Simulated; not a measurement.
CsF:
```
CsF
1.0
    0.00000     2.97808     2.97808
    2.97808     0.00000     2.97808
    2.97808     2.97808     0.00000
Cs F
1 1
Direct
  0.00000   0.00000   0.00000
  0.50000   0.50000   0.50000
```

PBEsol in a plane-wave PAW code gives a gap of 5.39 eV without spin–orbit coupling, maximum at X, minimum at Γ.

Problem. What happens when spin–orbit coupling is switched on?

Solution. The gap shrinks by 0.03 eV, to 5.36 eV; maximum at X, minimum at Γ.

Problem. Give the electron effective mass with spin–orbit coupling.

Solution. 0.40 mₑ (isotropic).

Problem. Give the hole effective mass with spin–orbit coupling.

Solution. 0.75, 5.1, 5.1 mₑ (principal values).

Space group Fm-3m (rock salt). The PBEsol relaxation kept the symmetry of its start; of distortions, only those at the zone centre were tested.

Potentials: the later of the program's two PAW sets.
